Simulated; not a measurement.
SnGe$_{3}$:
```xyz
4
Lattice="4.1663 0.0000 0.0000 0.0000 4.1663 0.0000 0.0000 0.0000 5.9191" Properties=species:S:1:pos:R:3 pbc="T T T"
Ge     2.0831     0.0000     4.5443
Ge     0.0000     0.0000     0.0000
Ge     0.0000     2.0831     1.3748
Sn     2.0831     2.0831     2.9595
```

Relaxed with PBEsol. Special points in fractions of this cell's reciprocal vectors: Γ (0.000, 0.000, 0.000); X (0.000, 0.500, 0.000); M (0.500, 0.500, 0.000); Z (0.000, 0.000, 0.500); R (0.000, 0.500, 0.500); A (0.500, 0.500, 0.500).

Q: List the band energies nearest the Fermi level at these points for DFT-PBEsol with PAW potentials.

A: In eV from the Fermi level; about four levels below and three above (degenerate sets whole), none deeper than 8.9 eV; points with the same levels are listed once.

```
k                    below           above
-  -----------------------  --------------
Γ  -8.15 -2.82 -2.82 -0.58  0.04 0.17 0.17
X  -3.60 -3.42 -1.68 -0.92  1.31 2.39 4.39
M  -2.94 -2.78 -2.78 -2.59  0.68 0.68 0.77
Z  -2.17 -2.17 -1.40 -1.40  0.87 1.03 2.32
R  -1.24 -1.21 -0.80 -0.31  0.42 3.38 3.65
A  -3.54 -3.54 -3.52 -3.50  3.84 3.93 3.93
```

The Fermi level is that of a 10×10×7 k-mesh, 8.02 eV on the program's scale; a 15×15×11 mesh puts it at 8.06 eV. All levels shift together with it, and whether the Γ level at 0.04 eV lies above or below it is not settled.

Space group P-4m2. The start of the workflow was typed in or built on a structure type; neither database checked (COD, Materials Project) lists it. Its standing as an ambient phase is unchecked. The PBEsol relaxation kept the symmetry of its start; its stability against distortions is not shown here. Spin–orbit coupling is left out wherever it is not named.

Potentials: the later of the program's two PAW sets.
